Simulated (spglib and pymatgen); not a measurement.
This cell was written in a non-standard basis with a shifted origin.

```cif
data_S18Zn18
_chemical_formula_sum 'S18 Zn18'
_space_group_name_H-M_alt 'P 1'
_space_group_IT_number 1
_cell_length_a 56.04076
_cell_length_b 56.16999
_cell_length_c 56.42754
_cell_angle_alpha 169.736
_cell_angle_beta 173.288
_cell_angle_gamma 3.887
loop_
_space_group_symop_operation_xyz
  'x, y, z'
loop_
_atom_site_label
_atom_site_type_symbol
_atom_site_fract_x
_atom_site_fract_y
_atom_site_fract_z
_atom_site_occupancy
S1 S 0.65693 0.35539 0.77199 1
S2 S 0.76795 0.35539 0.10532 1
S3 S 0.26801 0.35539 0.10532 1
S4 S 0.37911 0.35539 0.43865 1
S5 S 0.87910 0.35539 0.43865 1
S6 S 0.71244 0.35539 0.43865 1
S7 S 0.82355 0.35539 0.77199 1
S8 S 0.32354 0.35539 0.77199 1
S9 S 0.93462 0.35539 0.10532 1
S10 S 0.15688 0.35539 0.77199 1
S11 S 0.43467 0.35539 0.10532 1
S12 S 0.10134 0.35539 0.10532 1
S13 S 0.99022 0.35539 0.77199 1
S14 S 0.54576 0.35539 0.77199 1
S15 S 0.60133 0.35539 0.10532 1
S16 S 0.15693 0.35539 0.43865 1
S17 S 0.04576 0.35539 0.43865 1
S18 S 0.54577 0.35539 0.43865 1
Zn1 Zn 0.69853 0.35539 0.77199 1
Zn2 Zn 0.86518 0.35539 0.77199 1
Zn3 Zn 0.19852 0.35539 0.43865 1
Zn4 Zn 0.58736 0.35539 0.77199 1
Zn5 Zn 0.47629 0.35539 0.10532 1
Zn6 Zn 0.30963 0.35539 0.10532 1
Zn7 Zn 0.36517 0.35539 0.77199 1
Zn8 Zn 0.80963 0.35539 0.10532 1
Zn9 Zn 0.42074 0.35539 0.43865 1
Zn10 Zn 0.64296 0.35539 0.10532 1
Zn11 Zn 0.19850 0.35539 0.77199 1
Zn12 Zn 0.97630 0.35539 0.10532 1
Zn13 Zn 0.58741 0.35539 0.43865 1
Zn14 Zn 0.03184 0.35539 0.77199 1
Zn15 Zn 0.92073 0.35539 0.43865 1
Zn16 Zn 0.08737 0.35539 0.43865 1
Zn17 Zn 0.75407 0.35539 0.43865 1
Zn18 Zn 0.14297 0.35539 0.10532 1
```

Question: Reduce this cell to its standard setting and name the space group.

Answer: Trigonal, point group 3m, Pearson symbol hP36; the primitive cell holds 36 atoms. Sites, in one of the equivalent choices of origin:

Space group P3m1 (No. 156); a = b = 3.8079 Å, c = 56.0408 Å, α = β = 90.00°, γ = 120.00°

| atom | site | symmetry | x | y | z |
|---|---|---|---|---|---|
| Zn | 1a | 3m. | 0.0000 | 0.0000 | 0.1667 |
| Zn | 1b | 3m. | 0.3333 | 0.6667 | 0.7222 |
| Zn | 1c | 3m. | 0.6667 | 0.3333 | 0.2778 |
| Zn | 1b | 3m. | 0.3333 | 0.6667 | 0.5556 |
| Zn | 1b | 3m. | 0.3333 | 0.6667 | 0.0556 |
| Zn | 1c | 3m. | 0.6667 | 0.3333 | 0.6111 |
| Zn | 1a | 3m. | 0.0000 | 0.0000 | 0.6667 |
| Zn | 1c | 3m. | 0.6667 | 0.3333 | 0.1111 |
| Zn | 1c | 3m. | 0.6667 | 0.3333 | 0.4445 |
| Zn | 1b | 3m. | 0.3333 | 0.6667 | 0.2223 |
| Zn | 1c | 3m. | 0.6667 | 0.3333 | 0.7778 |
| Zn | 1c | 3m. | 0.6667 | 0.3333 | 0.9445 |
| Zn | 1b | 3m. | 0.3333 | 0.6667 | 0.3889 |
| Zn | 1a | 3m. | 0.0000 | 0.0000 | 0.3333 |
| Zn | 1b | 3m. | 0.3333 | 0.6667 | 0.8334 |
| Zn | 1a | 3m. | 0.0000 | 0.0000 | 0.0001 |
| Zn | 1a | 3m. | 0.0000 | 0.0000 | 0.8889 |
| Zn | 1a | 3m. | 0.0000 | 0.0000 | 0.5000 |
| S | 1c | 3m. | 0.6667 | 0.3333 | 0.9861 |
| S | 1a | 3m. | 0.0000 | 0.0000 | 0.0417 |
| S | 1c | 3m. | 0.6667 | 0.3333 | 0.4861 |
| S | 1b | 3m. | 0.3333 | 0.6667 | 0.4305 |
| S | 1c | 3m. | 0.6667 | 0.3333 | 0.6528 |
| S | 1c | 3m. | 0.6667 | 0.3333 | 0.1528 |
| S | 1a | 3m. | 0.0000 | 0.0000 | 0.5416 |
| S | 1b | 3m. | 0.3333 | 0.6667 | 0.0972 |
| S | 1b | 3m. | 0.3333 | 0.6667 | 0.7638 |
| S | 1a | 3m. | 0.0000 | 0.0000 | 0.7083 |
| S | 1c | 3m. | 0.6667 | 0.3333 | 0.8195 |
| S | 1a | 3m. | 0.0000 | 0.0000 | 0.3750 |
| S | 1a | 3m. | 0.0000 | 0.0000 | 0.9305 |
| S | 1b | 3m. | 0.3333 | 0.6667 | 0.5972 |
| S | 1b | 3m. | 0.3333 | 0.6667 | 0.2639 |
| S | 1c | 3m. | 0.6667 | 0.3333 | 0.3194 |
| S | 1a | 3m. | 0.0000 | 0.0000 | 0.2083 |
| S | 1b | 3m. | 0.3333 | 0.6667 | 0.8750 |

Structure: Materials Project mp-556448, relaxed with DFT. By spglib and pymatgen, symprec 0.01 Å.
